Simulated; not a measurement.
**HfO2: computed property card**

HfO$_{2}$:
Space group P4₂/mnm (No. 136); a = b = 4.8399 Å, c = 3.2245 Å, α = β = γ = 90.00°

| atom | site | symmetry | x | y | z |
|---|---|---|---|---|---|
| Hf | 2a | m.mm | 0.0000 | 0.0000 | 0.0000 |
| O | 4f | m.2m | 0.3055 | 0.3055 | 0.0000 |

Space group P4_2/mnm (No. 136), rutile; conventional cell a = b = 4.840 Å, c = 3.225 Å, α = β = γ = 90.00°.

Method: the unnamed program at the HSE06 level (PAW). The cell and atoms are relaxed at this level. Other levels are named where they apply.

Cell and energy:

```yaml
volume_per_atom: 12.59 Å³
density: 9.25 g/cm³
```

Electronic structure:

```yaml
band_gap: 5.65 eV (direct)
valence_band_maximum: at Γ
conduction_band_minimum: at Γ
Gap with spin–orbit coupling: 5.65 eV (at the special points and the edges found without it)
```

Mechanics:

```yaml
Bulk modulus (Birch–Murnaghan fit): 221 GPa
Pressure derivative B′: 4.5
```

Charges:

```yaml
bader_charges: Hf +2.80, O -1.40 e
```

The workflow started from a Materials Project entry (that database holds measured and hypothetical structures alike); the Crystallography Open Database copy checked does not list it. It is not the phase usual at ambient conditions (monoclinic, space group No. 14). The cell was relaxed with HSE06 under the symmetry of its start; its stability against distortions is not shown here. No spin polarisation was allowed. The hybrid was solved on a coarse mesh, the path and, where they were found, the r²SCAN edge points; its band edges are the extreme levels among these. Spin–orbit coupling is left out wherever it is not named.

Potentials: the earlier of the program's two PAW sets. The files were generated under PBE; for other functionals the program regenerates the frozen cores, and for LDA and PBEsol the local potential too.
